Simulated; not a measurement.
Cu:
```xyz
2
Lattice="3.8736 0.0000 0.0000 -1.9368 3.3546 0.0000 0.0000 0.0000 26.0000" Properties=species:S:1:pos:R:3 pbc="T T F"
Cu     0.0000     2.2364    13.0000
Cu     1.9368     1.1182    13.0000
```
Free-standing layer in the xy plane with vacuum along z and no interaction between images.

In-plane strain on the r²SCAN+D4-relaxed layer, atoms relaxed; r²SCAN+D4 (plane waves, PAW). Strained cells keep their symmetry and size, so buckling under compression is not allowed; words on stability below refer to the unstrained layer.

| strain x / y (%) | ΔE (meV/atom) | tension xx (N/m) | tension yy (N/m) | work function (eV) |
|---|---|---|---|---|
| -4 / -4 | 47.2 | -3.28 | -3.28 | 4.82 |
| -2 / -2 | 10.9 | -1.42 | -1.42 | 4.89 |
| -1 / 0 | 0.5 | -0.26 | -0.38 | 4.92 |
| 0 / 0 | 0.0 | 0.00 | 0.00 | 4.93 |
| 1 / 0 | 0.5 | 0.25 | 0.35 | 4.94 |
| 2 / 2 | 9.3 | 1.08 | 1.08 | 4.96 |
| 4 / 4 | 34.6 | 1.91 | 1.91 | 4.99 |

Space group P6/mmm (flat honeycomb-type). The layer was typed in or built on a layer type; whether it exists free-standing was not checked. It is flat by the symmetry kept. The cell was relaxed with r²SCAN+D4 under the symmetry of its start. At this level the flat layer is dynamically unstable (imaginary phonons). The run is not spin-polarised. The pairwise dispersion correction was not fitted to metals.

Potentials: the later of the program's two PAW sets.
